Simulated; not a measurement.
Nb2O5:
```xyz
7
Lattice="6.4474 1.9119 0.0000 -6.4474 1.9119 0.0000 -0.0494 0.0000 3.9826" Properties=species:S:1:pos:R:3 pbc="T T T"
Nb     4.5140     1.9119     3.7176
Nb    -4.5634     1.9119     0.2650
O      4.5048     1.9119     1.9434
O     -4.5541     1.9119     2.0392
O      0.0000     0.0000     0.0000
O      2.3826     1.9119     0.0157
O     -2.4320     1.9119     3.9669
```

Relaxed with r²SCAN. Independent-particle spectrum: no excitons, no local fields, no scissors shift; 0.1 eV broadening; ε₁ of the summed bands alone.

### Question
Tabulate the dielectric function from the unnamed program at the r²SCAN level (PAW).

### Answer


| E (eV) | ε₁ xx | ε₂ xx | ε₁ yy | ε₂ yy | ε₁ zz | ε₂ zz |
|---|---|---|---|---|---|---|
| 0.0 | 4.56 | 0.00 | 4.47 | 0.00 | 5.41 | 0.00 |
| 0.4 | 4.57 | 0.00 | 4.48 | 0.00 | 5.42 | 0.00 |
| 0.8 | 4.61 | 0.00 | 4.52 | 0.00 | 5.48 | 0.00 |
| 1.2 | 4.68 | 0.00 | 4.59 | 0.00 | 5.58 | 0.00 |
| 1.6 | 4.79 | 0.00 | 4.69 | 0.00 | 5.73 | 0.00 |
| 2.0 | 4.94 | 0.00 | 4.84 | 0.00 | 5.94 | 0.00 |
| 2.4 | 5.16 | 0.00 | 5.04 | 0.00 | 6.25 | 0.00 |
| 2.8 | 5.47 | 0.00 | 5.35 | 0.00 | 6.69 | 0.00 |
| 3.2 | 5.98 | 0.00 | 5.82 | 0.00 | 7.38 | 0.00 |
| 3.6 | 6.80 | 0.21 | 6.80 | 0.13 | 8.63 | 0.08 |
| 4.0 | 8.68 | 1.33 | 7.89 | 1.64 | 12.13 | 1.61 |
| 4.4 | 8.77 | 3.09 | 7.42 | 3.35 | 10.64 | 7.36 |
| 4.8 | 9.51 | 7.73 | 8.59 | 5.05 | 8.15 | 7.21 |
| 5.2 | 3.15 | 6.23 | 4.11 | 5.22 | 7.47 | 9.52 |
| 5.6 | 3.35 | 5.03 | 5.35 | 4.19 | 2.84 | 8.96 |
| 6.0 | 1.63 | 5.56 | 4.65 | 6.57 | 1.72 | 10.04 |
| 6.4 | 0.47 | 4.09 | 0.59 | 5.78 | -2.42 | 5.89 |
| 6.8 | 1.20 | 2.31 | 1.61 | 4.95 | 0.07 | 4.07 |
| 7.2 | 2.48 | 1.95 | 0.29 | 4.13 | 0.83 | 3.48 |
| 7.6 | 3.30 | 2.21 | 0.93 | 3.09 | 0.83 | 3.68 |
| 8.0 | 5.32 | 3.41 | 1.81 | 2.92 | 2.51 | 2.74 |
| 8.4 | 3.35 | 6.78 | 1.62 | 3.22 | 3.88 | 5.49 |
| 8.8 | 1.52 | 5.63 | 1.86 | 3.98 | -0.29 | 8.01 |
| 9.2 | 0.12 | 5.24 | 1.16 | 3.49 | -1.65 | 5.08 |
| 9.6 | -0.08 | 4.53 | 1.06 | 3.35 | -1.57 | 3.85 |
| 10.0 | -0.94 | 3.93 | 0.63 | 4.11 | -1.60 | 3.06 |
| 10.4 | -1.34 | 2.94 | -0.41 | 3.19 | -1.44 | 2.35 |
| 10.8 | -0.89 | 2.00 | -0.29 | 2.58 | -0.94 | 1.75 |
| 11.2 | -0.20 | 1.80 | -0.18 | 2.51 | -0.51 | 1.62 |
| 11.6 | -0.17 | 1.99 | -0.40 | 2.15 | -0.29 | 1.59 |
| 12.0 | -0.36 | 1.72 | -0.37 | 1.79 | -0.21 | 1.48 |

### Question
From ε at 4.8 eV (xx: 9.51 + 7.73i), find n, k, the normal reflectivity and the absorption coefficient.

### Answer
n = 3.30, k = 1.172, R = 34 %, α = 2kE/ħc = 570000 cm⁻¹.

With all bands, ε∞ without local fields is 4.75 (xx), 4.66 (yy), 5.58 (zz).

Space group C2/m. The first step of the workflow began from a Materials Project structure, measured or hypothetical; the Crystallography Open Database copy checked does not list it. COD files the formula under space group No. 3, 15, 139, so this cell is another polymorph or a model. Whether it is the stable phase at ambient conditions was not checked. The r²SCAN relaxation kept the symmetry of its start; its stability against distortions is not shown here. No spin polarisation was allowed. Spin–orbit coupling is left out wherever it is not named.

Potentials: the later of the program's two PAW sets.
